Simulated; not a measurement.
Zr2SN2 in space group P-3m1 (No. 164; Zr on 2d, S on 1a, N on 2d) at seven volumes, the unnamed program at the PBE level (PAW), shape and atoms relaxed at each. One row is withheld.

| V (Å³/atom) | P (GPa) | gap on the k-mesh (eV) |
|---|---|---|
| 13.371 | ? | ? |
| 13.812 | 11.08 | 0.62 |
| 14.253 | 5.10 | 0.61 |
| 14.694 | 0.00 | 0.60 |
| 15.135 | -4.35 | 0.59 |
| 15.575 | -8.04 | 0.58 |
| 16.016 | -11.16 | 0.57 |

Task: Fit the shown pressures and predict the withheld one.

Result: P = (3/2)B₀(x^(7/2) − x^(5/2))[1 + (3/4)(B′ − 4)(x − 1)] with x = (V₀/V)^(2/3). Least squares on the six rows gives V₀ = 14.693 Å³/atom, B₀ = 156 GPa, B′ = 4.38. At V = 13.371, x = 1.0649 and P = 18.09 GPa. The run itself gave 18.09 GPa.

Task: Do the same for the gap.

Result: A parabola in y = ln(V/V₀) gives E_g = 0.60 + (-0.3)y + (0)y² eV; at y = -0.0943 that is 0.63 eV. The run gave 0.63 eV.

The first step of the workflow began from a Materials Project structure, measured or hypothetical; the Crystallography Open Database files this formula in space group No. 164, but the cells were not matched. Whether it is the stable phase at ambient conditions was not checked. The PBE relaxation kept the symmetry of its start; whether a distortion lowers the energy is not shown. No spin polarisation was allowed. Scalar-relativistic: spin–orbit coupling is off unless named, which matters more the heavier the elements.

Potentials: the later of the program's two PAW sets.
